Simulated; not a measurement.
**Relaxation: CoCl₂**

The input file (plane waves):

```yaml
crystal:
  lattice:
    - [1.722611, 2.85555, -0.039676]
    - [-1.734072, 2.862167, -0.021818]
    - [-0.029698, -0.059044, 5.559165]
  atoms:
    - { symbol: Cl, position: [0.999742, 0.969341, 0.007921] }
    - { symbol: Co, position: [0.33427, 0.327079, 0.238337], spin: 3.0 }
    - { symbol: Cl, position: [0.651943, 0.672626, 0.746436] }
kpoints:
  mp_grid: { grid: [6, 6, 3], shift: [0.0, 0.0, 0.0] }
magnetization:
  spin_polarized: true
scf:
  occupations: { method: fermi_dirac }
  lower_state_search: "off"
hamiltonian:
  pseudopotentials: { kind: paw }
  xc: pbe
  hubbard:
    projectors: all-electron-ortho-atomic
    sites: [{ species: Co, l: d, u_eff: 3.66 }]
basis:
  ecutwfc: 420
  fft_grid_basis: typed
relax:
  max_steps: 80
  cell: { p_target: 0.0 }
  f_tol: 0.03
output:
  forces: true
  stress: true
  eigenvalues: true
  bader: true
  populations: true
  elf: true
  write_potential: true
  volumetric_format: npy
  dos:
    e_range: [-12, 8]
    de: 0.05
    projected: { site_lists: { Cl: [Cl], Co: [Co] } }
checkpoint:
  read: saved_state
```

The command:

```bash
dft run input.yaml --threads 2 --pin off --max-ram 4096MiB --backend cpu --events-out ev --progress --plain --runs-dir out
```

Origin of the cell: a cell with a point defect, so it need not be a known compound.

The smearing width isn't typed, so it takes its default of 0.1 eV.

The saved state is a converged single point of the same cell, with its larger moments on Co2 up.

Output (shortened):

```
Cl: projections on atomic orbitals take those of the free atom [Ne] 3s2 3p5, of charge +0.00 (hamiltonian.pseudopotentials.projection_atoms); the dataset's partial waves leave at most 2.1e-7 […]
Co: projections on atomic orbitals take those of the free atom [Ne] 3s2 3p6 3d7 4s2, of charge +0.00 (hamiltonian.pseudopotentials.projection_atoms); the dataset's partial waves leave at most […]
Pseudopotentials: kind: paw
Pseudopotential: Cl, paw, valence charge 7, recommended cutoff 420 eV (normal), Cl.paw
Pseudopotential: Co, paw, valence charge 17, recommended cutoff 420 eV (normal), Co.paw
Functional definition: PBE
  exchange = pbe_x(kappa = kappa, mu = beta*pi^2/3)
  correlation = pbe_c(beta = beta)
Crystal: 3 atoms, lattice volume = 54.929 Å³
Basis set: ecut = 420 eV, 1079 PW (Γ), exchange–correlation on 48×48×80 points (8 copies of the dense FFT grid, shifted against one another)
Bands: 21, of which v1, the nominal top of the filled ones, is band 16 counted from 1 (15 counted from 0)
[… 10 lines left out …]
Starting moments: Σ|m| = 3 μB on 1 of 3 sites; this step starts from the density that it was given
Functional: x = pbe(κ = 0.804, μ = 0.219515), c = pbe(β = 0.066725)
SCF iter   1: F=—  HF=-7280.967533 eV  Δρ=1.88e-2  dr2=1.19e-2  dr2_m=4.89e-2  M=2.904 μB ∫|m|=2.933 μB
SCF iter   2: F=—  HF=-7281.119015 eV  Δρ=7.09e-3  dr2=9.84e-3  dr2_m=6.25e-4  M=2.919 μB ∫|m|=2.926 μB
SCF iter   3: F=—  HF=-7281.197509 eV  Δρ=5.19e-3  dr2=4.36e-3  dr2_m=1.44e-4  M=2.916 μB ∫|m|=2.923 μB
SCF iter   4: F=—  HF=-7281.305747 eV  Δρ=1.42e-3  dr2=2.43e-3  dr2_m=2.67e-4  M=2.904 μB ∫|m|=2.910 μB
SCF iter   5: F=—  HF=-7281.305773 eV  Δρ=1.06e-3  dr2=1.82e-3  dr2_m=1.36e-4  M=2.904 μB ∫|m|=2.910 μB
SCF iter   6: F=—  HF=-7281.305845 eV  Δρ=1.04e-3  dr2=8.78e-4  dr2_m=4.61e-5  M=2.912 μB ∫|m|=2.919 μB
[… 8 lines left out …]
SCF iter  15: F=—  HF=-7281.305792 eV  Δρ=3.02e-5  dr2=1.82e-7  dr2_m=1.06e-7  M=2.909 μB ∫|m|=2.916 μB
SCF iter  16: F=—  HF=-7281.305799 eV  Δρ=3.13e-5  dr2=3.76e-7  dr2_m=1.04e-7  M=2.910 μB ∫|m|=2.916 μB
SCF iter  17: F=—  HF=-7281.305805 eV  Δρ=3.82e-5  dr2=7.30e-7  dr2_m=1.38e-7  M=2.910 μB ∫|m|=2.916 μB
SCF iter  18: F=—  HF=-7281.305809 eV  Δρ=1.55e-5  dr2=4.42e-8  dr2_m=2.82e-8  M=2.910 μB ∫|m|=2.916 μB
SCF iter  19: F=—  HF=-7281.305814 eV  Δρ=1.78e-5  dr2=2.44e-7  dr2_m=2.41e-8  M=2.910 μB ∫|m|=2.917 μB
SCF iter  20: F=-7281.305814 eV  HF=-7281.305814 eV  Δρ=7.79e-6  dr2=2.94e-8  dr2_m=5.46e-9  M=2.910 μB ∫|m|=2.917 μB
relax step   1: F+E_penalty+E_count = -7281.305814 eV  Δ(F+E_penalty+E_count) = +0.000e0 eV  max|allowed force component| = 6.129e0 eV/Å  Δτ_max = 0.0000 Å  P = +19.268 GPa  Ω = 54.929 Å³  (2 […]
relax step   2: F+E_penalty+E_count = -7283.088417 eV  Δ(F+E_penalty+E_count) = -1.783e0 eV  max|allowed force component| = 4.227e0 eV/Å  Δτ_max = 0.1948 Å  P = +8.732 GPa  Ω = 56.896 Å³  ene […]
relax step   3: F+E_penalty+E_count = -7284.269100 eV  Δ(F+E_penalty+E_count) = -1.181e0 eV  max|allowed force component| = 3.452e0 eV/Å  Δτ_max = 0.1946 Å  P = +4.114 GPa  Ω = 57.115 Å³  ene […]
relax step   4: F+E_penalty+E_count = -7285.215570 eV  Δ(F+E_penalty+E_count) = -9.465e-1 eV  max|allowed force component| = 2.664e0 eV/Å  Δτ_max = 0.1949 Å  P = +2.135 GPa  Ω = 57.091 Å³  en […]
relax step   5: F+E_penalty+E_count = -7285.820371 eV  Δ(F+E_penalty+E_count) = -6.048e-1 eV  max|allowed force component| = 1.250e0 eV/Å  Δτ_max = 0.1985 Å  P = +3.149 GPa  Ω = 57.059 Å³  en […]
relax step   6: F+E_penalty+E_count = -7286.097087 eV  Δ(F+E_penalty+E_count) = -2.767e-1 eV  max|allowed force component| = 2.894e-1 eV/Å  Δτ_max = 0.1978 Å  P = +0.745 GPa  Ω = 62.085 Å³  e […]
relax step   7: F+E_penalty+E_count = -7286.140702 eV  Δ(F+E_penalty+E_count) = -4.361e-2 eV  max|allowed force component| = 1.132e-1 eV/Å  Δτ_max = 0.0711 Å  P = +0.407 GPa  Ω = 65.070 Å³  e […]
relax step   8: F+E_penalty+E_count = -7286.150243 eV  Δ(F+E_penalty+E_count) = -9.540e-3 eV  max|allowed force component| = 1.213e-2 eV/Å  Δτ_max = 0.0699 Å  P = -0.221 GPa  Ω = 68.505 Å³  e […]
relax step   9: F+E_penalty+E_count = -7286.151107 eV  Δ(F+E_penalty+E_count) = -8.648e-4 eV  max|allowed force component| = 2.467e-3 eV/Å  Δτ_max = 0.0127 Å  P = +0.020 GPa  Ω = 67.771 Å³  e […]
relax step  10: F+E_penalty+E_count = -7286.169772 eV  Δ(F+E_penalty+E_count) = -1.867e-2 eV  max|allowed force component| = 2.282e-3 eV/Å  Δτ_max = 0.0000 Å  P = +0.644 GPa  Ω = 67.771 Å³  stress off target by 8.07e-1 GPa […]
relax step  11: F+E_penalty+E_count = -7286.175582 eV  Δ(F+E_penalty+E_count) = -5.810e-3 eV  max|allowed force component| = 4.417e-3 eV/Å  Δτ_max = 0.0267 Å  P = +0.275 GPa  Ω = 69.623 Å³  e […]
relax step  12: F+E_penalty+E_count = -7286.178528 eV  Δ(F+E_penalty+E_count) = -2.946e-3 eV  max|allowed force component| = 5.413e-2 eV/Å  Δτ_max = 0.0474 Å  P = +0.238 GPa  Ω = 72.264 Å³  e […]
relax step  13: F+E_penalty+E_count = -7286.178492 eV  Δ(F+E_penalty+E_count) = +3.591e-5 eV  max|allowed force component| = 3.994e-2 eV/Å  Δτ_max = 0.0105 Å  P = -0.137 GPa  Ω = 73.538 Å³  e […]
relax step  14: F+E_penalty+E_count = -7286.178887 eV  Δ(F+E_penalty+E_count) = -3.945e-4 eV  max|allowed force component| = 1.030e-3 eV/Å  Δτ_max = 0.0013 Å  P = +0.008 GPa  Ω = 73.333 Å³  e […]
relax step  15: F+E_penalty+E_count = -7286.181716 eV  Δ(F+E_penalty+E_count) = -2.829e-3 eV  max|allowed force component| = 1.213e-3 eV/Å  Δτ_max = 0.0000 Å  P = +0.022 GPa  Ω = 73.333 Å³  stress off target by 1.01e-1 GPa […]
relax step  16: F+E_penalty+E_count = -7286.181963 eV  Δ(F+E_penalty+E_count) = -2.471e-4 eV  max|allowed force component| = 1.971e-3 eV/Å  Δτ_max = 0.0104 Å  P = +0.025 GPa  Ω = 74.005 Å³  e […]
relax step  17: F+E_penalty+E_count = -7286.181916 eV  Δ(F+E_penalty+E_count) = +4.687e-5 eV  max|allowed force component| = 6.355e-3 eV/Å  Δτ_max = 0.0239 Å  P = +0.047 GPa  Ω = 75.550 Å³  e […]
relax step  18: F+E_penalty+E_count = -7286.181810 eV  Δ(F+E_penalty+E_count) = +1.059e-4 eV  max|allowed force component| = 1.114e-3 eV/Å  Δτ_max = 0.0046 Å  P = +0.012 GPa  Ω = 75.922 Å³  e […]
relax step  19: F+E_penalty+E_count = -7286.182540 eV  Δ(F+E_penalty+E_count) = -7.299e-4 eV  max|allowed force component| = 1.088e-3 eV/Å  Δτ_max = 0.0000 Å  P = +0.002 GPa  Ω = 75.922 Å³  stress off target by 1.14e-2 GPa […]
SCF 19 converged in 12 iterations: F = -7286.182540 eV  dr2 = 6.92e-12
basis re-selected at this cell: Δ(F+E_penalty+E_count) = -7.299e-4 eV, ΔP = -0.010 GPa vs the last step (what re-selecting the basis moved, of the pressure what is left beyond the Pulay corre […]
SCF converged after 12 iterations
Magnetization: 3.0000 μB (17.0000 up, 14.0000 down)
Absolute magnetization: 3.0198 μB (∫|ρ↑−ρ↓|, with the PAW one-centre terms)
Spin contamination: 0.0040 ħ² per cell (⟨S²⟩ above its minimum at these occupations)
Per-site moments (μB) at R_I (Å): [(0.112683, 1.020465), (2.644482, 1.020465), (0.112690, 1.020533)]
Free energy (F): -7286.182540 eV
Harris-Foulkes:  -7286.182540 eV  (|F-HF|=6.37e-12)
Internal energy: -7286.182539 eV  (E = F + TS)
E sigma→0 (E₀):  -7286.182540 eV
Entropy (-TS):   -0.000001 eV (-0.000 meV/atom)
Fermi energy:    3.633753 eV
--- Per-component energies (eV) ---
  E_band       = -567.060154
  E_kinetic    = 762.176463
  E_local      = -6249.319101  (includes V_loc(G=0)·N_el)
  E_nonlocal   = 521.624990
  E_hartree    = 2669.142542
  E_xc         = -368.188240
  E_vxc        = -442.363644  (∫ρ·V_xc dr)
  E_hubbard    = 0.561406  (on-site DFT+U / exact-exchange correction)
  E_vhub       = -12.246448  (the Hubbard potential's part of the band-sum identity)
  E_paw        = -2836.737354  (= ΣΔE_a)
  E_vpaw       = -485.217667  (= ΣTr[D̂ρ^β])
  E_aug_tail   = 0.000270  (compensation charges beyond the density's cutoff)
  E_ewald      = -1785.443516
  E_smearing   = -0.000001  (= −TS)
  Σ components = -7286.182540   (vs F -7286.182540, Δ=0.00e0)
--- Forces (eV/Å), atoms counted from 1 ---
  atom   1  Cl     0.000007    -0.000626    -0.001088
  atom   2  Co     0.000707     0.000759     0.000099
  atom   3  Cl    -0.000713    -0.000133     0.000989
  max |Σ_I F_I| component: 7.33e-8 eV/Å
--- Stress (GPa, compression-positive) ---
       -0.006784       0.002005      -0.001807
        0.002005       0.000448       0.002111
       -0.001807       0.002111       0.010904
  P = ⅓ Tr σ = 0.0015 GPa (0.015 kbar)
Occupation matrices written to <dir>
--- Relaxed structure (16 steps of the walk, 16 accepted, 3 SCFs on fresh bases) ---
  F+E_penalty+E_count = -7286.182540 eV   max|allowed force component| = 1.088e-3 eV/Å   (the final SCF, on the basis selected at the relaxed cell)
  cell:  # Å, volume = 75.9215 Å³
    - [1.807666, 3.130618, -0.011102]
    - [-1.807984, 3.130791, -0.007403]
    - [-0.002379, -0.010518, 6.707160]
  atoms:
    - { symbol: Cl, position: [0.993858, 0.989270, 0.132826] }
    - { symbol: Co, position: [0.328607, 0.323026, 0.330897] }
    - { symbol: Cl, position: [0.663490, 0.656750, 0.528972] }
--- Löwdin populations: 3 sites ---
  site symbol       q [e]    m [muB]
     0     Cl      7.4819     0.1607
     1     Co     15.8741     2.6744
     2     Cl      7.4819     0.1607
  spilling = 0.005229 (of n_electrons = 31.000000)
--- Bader charges: 3 sites ---
  site symbol  charge [e]  shift [e]    m [muB]
     0     Cl     -0.5957     0.0027     0.1544
     1     Co      1.1913     0.0055     2.6913
     2     Cl     -0.5957     0.0027     0.1544
  estimated error of the sums over rays = 4.4e-4 e
```

The starting structure.

Space group P1 (No. 1); the run's cell has a = 3.335 Å, b = 3.347 Å, c = 5.560 Å, α = 90.74°, β = 91.36°, γ = 62.31°. Shortest distances: Cl–Co 2.30 Å, Cl–Cl 2.32 Å, Co–Co 3.34 Å.

After:

Space group C2/m (No. 12); the run's cell has a = 3.615 Å, b = 3.615 Å, c = 6.707 Å, α = 90.18°, β = 90.26°, γ = 60.01°. Shortest distances: Cl–Co 2.47 Å, Cl–Cl 3.38 Å.

```yaml
Free_energy_lowered_by: 1625.6 meV/atom
Volume_change: 38.22 %
Final_pressure: 0.00 GPa
Relaxation_steps_listed: 19
Site_moments_at_the_end_small_spheres_which_read_low: Co2 +2.6 μB
Total_moment: 3.00 μB
```

Caveats: no dispersion correction, so spacings can come out too large where layers or molecules are weakly bound; the given cell is far from equilibrium, with atoms too close or a volume far off; the magnetic state was chosen at the start cell and may not be the lowest after relaxing.

The run took 4.8 min on 2 threads of Arm Neoverse V1, on a shared host, peak memory 0.54 GiB, from a saved density.
